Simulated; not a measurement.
How far is PAW off for LiPd?

```yaml
crystal:
  lattice:
    - [3.03182, 0.00000, 0.00000]
    - [0.00000, 3.03182, 0.00000]
    - [0.00000, 0.00000, 2.89642]
  atoms:
    - { symbol: Li, position: [0.00000, 0.00000, 0.00000] }
    - { symbol: Pd, position: [0.50000, 0.50000, 0.50000] }
```

Atoms are numbered in the order listed.

The cell is COD entry 1538004, as deposited and not checked against the literature; nothing was relaxed. The listed cell was then made from it by scaling, straining or moving an atom.

Spin polarisation is left out, and whether a magnetic state lies lower isn't shown here.

Levels of theory: DFT, PBE, PAW with the program's default frozen-core files, scalar-relativistic; DFT, PBE, all-electron PAW with datasets made for the crystal, scalar-relativistic; DFT, PBE, all-electron LAPW, scalar-relativistic.

For PAW: a Γ-centred 12×12×12 k mesh, Fermi–Dirac smearing of 0.03 eV, cutoff 420 eV, no spin polarisation. The crystal-made all-electron datasets (AE datasets) take a cutoff of 260 eV at this cell. LAPW targets a basis error of 0.25 meV/atom. The runs share mesh, smearing and spin set-up. Plane-wave (PAW) pressures include the program's estimate of the Pulay term.

Stress and pressure are positive in compression.

The change that made this cell: z strained by -3 % at fixed volume.

| quantity | PAW | AE datasets | LAPW |
| --- | --- | --- | --- |
| pressure (GPa) | 0.63 | 0.59 | 0.59 |
| stress xx (GPa) | 0.05 | 0.01 | 0.02 |
| stress zz (GPa) | 1.78 | 1.74 | 1.74 |

PAW's pressure differs from the LAPW value by +0.04 GPa.

Timing: 3 timed runs behind this (inputs of 2 atoms) took 2.5 to 17 s of wall time each, on one thread (processor not recorded). The program was a development build.
